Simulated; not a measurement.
A run. Input:

Input:
```yaml
crystal:
  lattice:
    - [3.8274326381, 0.0, 0.0]
    - [0.0, 3.8274326381, 0.0]
    - [0.0, 0.0, 34.0]
  periodic: [true, true, false]
  atoms:
    - { symbol: Pb, position: [0.5, 0.5, 0.4428474831] }
    - { symbol: O, position: [0.0, 0.0, 0.4423324779] }
    - { symbol: Ti, position: [0.0, 0.0, 0.5] }
    - { symbol: O, position: [0.5, 0.0, 0.5] }
    - { symbol: O, position: [0.0, 0.5, 0.5] }
    - { symbol: Pb, position: [0.5, 0.5, 0.5571525169] }
    - { symbol: O, position: [0.0, 0.0, 0.5576675221] }
kpoints:
  mp_grid: { grid: [10, 10, 1] }
hamiltonian:
  xc: r2scan
  dispersion: d4
  pseudopotentials: { kind: paw }
scf:
  occupations: { method: fixed }
checkpoint: { read: static.run }
output: { write_density: true, elf: true, volumetric_format: npy }
```

Output (shortened):

```
Pseudopotential: Pb, paw, valence charge 14
Pseudopotential: O, paw, valence charge 6
Pseudopotential: Ti, paw, valence charge 12
Functional definition: r2SCAN
Crystal: 7 atoms, lattice volume = 498.074 Å³
Basis set: ecut = 500 eV, 12555 PW (Γ), exchange–correlation on 120×120×1000 points (64 copies of the dense FFT grid, shifted against one another)
Bands: 39, of which v1, the nominal top of the filled ones, is band 32 counted from 1 (31 counted from 0)
Symmetry: 16 space group operations
Space group: P4/mmm (ITA 123), of the structure as read, at distance tolerance 7.9e-5 Å
k-points: 21 of 100
Stability of the state it starts from, as read at its close in the unpolarized treatment …
iter 1 solved again at ethr=2.66e-7 eV; its pass at ethr=3.10e-3 eV (dr2=1.70e-4 eV) is discarded
SCF iter   1: F=—  HF=-28624.232568 eV  |F-HF|=—  |Δ(HF+E_count)|=         —  Δρ=6.61e-7  dr2=1.33e-9  dr2_τ=3.24e-10  ethr=2.66e-7  ⟨swp⟩=5.9  Hψ=7283  notcnv=0  defer=104
preconditioner: auto → Resta (q_TF=auto, 1.938 Å⁻¹)
SCF iter   2: F=—  HF=-28624.232633 eV  |F-HF|=—  |Δ(HF+E_count)|=   6.48e-5  Δρ=5.16e-7  dr2=2.10e-9  dr2_τ=3.15e-10  ethr=2.07e-12  ⟨swp⟩=23.1  Hψ=6672  notcnv=0
SCF iter   3: F=-28624.232633 eV  HF=-28624.232633 eV  |F-HF|=2.87e-10  |Δ(HF+E_count)|=  2.04e-10  Δρ=2.91e-7  dr2=2.60e-10  dr2_τ=9.11e-11  ethr=2.07e-12  ⟨swp⟩=2.4  Hψ=2047  notcnv=0
SCF 1 converged in 3 iterations: F = -28624.232633 eV  dr2 = 2.60e-10
SCF converged after 3 iterations
Free energy (F): -28624.232633 eV
Harris-Foulkes:  -28624.232633 eV  (|F-HF|=2.87e-10)
Internal energy: -28624.232633 eV  (E = F + TS)
E sigma→0 (E₀):  -28624.232633 eV
Fermi energy:    -4.400365 eV
--- Per-component energies (eV) ---
  E_band       = -1180.220949
  E_kinetic    = 1550.501792
  E_local      = -172338.281745  (includes V_loc(G=0)·N_el)
  E_nonlocal   = 893.409262
  E_hartree    = 85252.393493
  E_xc         = -806.884404
  E_vxc        = -850.670940  (∫ρ·V_xc dr)
  E_paw        = -22554.202446  (= ΣΔE_a)
  E_vpaw       = -997.802452  (= ΣTr[D̂ρ^β])
  E_aug_tail   = 0.004359  (compensation charges beyond the density's cutoff)
  E_vtau       = 57.834141  (kinetic-family band-sum trace: ∫τ·v_τ [+ j·A + Jᵃ·Aᵃ] dr)
  E_ewald      = 79377.759464
  E_disp       = -0.482192  (pairwise vdW)
  E_core_change = 1.549784  (= ΣΔE_core)
  E_smearing   =  0.000000  (= −TS)
  E_closure    = 0.000000  (closes the sum)
  Σ components = -28624.232633   (vs F -28624.232633, Δ=0.00e0)
  [band-id]    e_kinetic+e_local+e_nonlocal+2·e_hartree+e_vxc+e_vpaw+e_augmentation_tail+e_vtau = -1180.218597   (vs E_band -1180.220949, Δ=2.35e-3)
--- Band table (eV; the first three rows and the last of 21) ---
  k-point 0: bands = ["-63.3923", "-38.6871", "-38.6871", "-38.5165", "-24.0452", "-23.1192", "-22.1104", "-21.9089", "-21.3067", "-21.3067", "-21.2982", "-21.2797", "-21.2797", "-21.1833", "-21.1401", "-21.1380", "-20.9723", "-20.9210", "-11.9509", …
  k-point 1: bands = ["-63.3921", "-38.6978", "-38.6867", "-38.5161", "-23.9911", "-23.1019", "-22.0830", "-21.8779", "-21.3066", "-21.3028", "-21.2920", "-21.2830", "-21.2794", "-21.1724", "-21.1453", "-21.1435", "-20.9908", "-20.9372", "-12.0182", …
  k-point 2: bands = ["-63.3916", "-38.7255", "-38.6857", "-38.5149", "-23.8569", "-23.0437", "-22.0057", "-21.7895", "-21.3063", "-21.2969", "-21.2905", "-21.2785", "-21.2702", "-21.1590", "-21.1578", "-21.1482", "-21.0429", "-20.9862", "-12.1914", …
  k-point 20: bands = ["-63.3882", "-38.7919", "-38.7919", "-38.5074", "-22.7741", "-22.7741", "-22.2853", "-22.0447", "-21.3409", "-21.3236", "-21.3236", "-21.2773", "-21.1318", "-21.1282", "-21.0778", "-21.0778", "-20.4799", "-20.3136", "-12.6194", …
  ° read free of the cell's end (the report's vacuum.weakly_bound_levels)
```

Cost: about 50 core-seconds (a rough figure) on shared cores.

The layer was typed in or built on a layer type; whether it exists free-standing was not checked. The r²SCAN+D4 relaxation kept the symmetry of its start; whether a distortion lowers the energy is not shown. The run is not spin-polarised. Spin–orbit coupling is left out wherever it is not named.

Potentials: the later of the program's two PAW sets.

The program is a plane-wave DFT code.
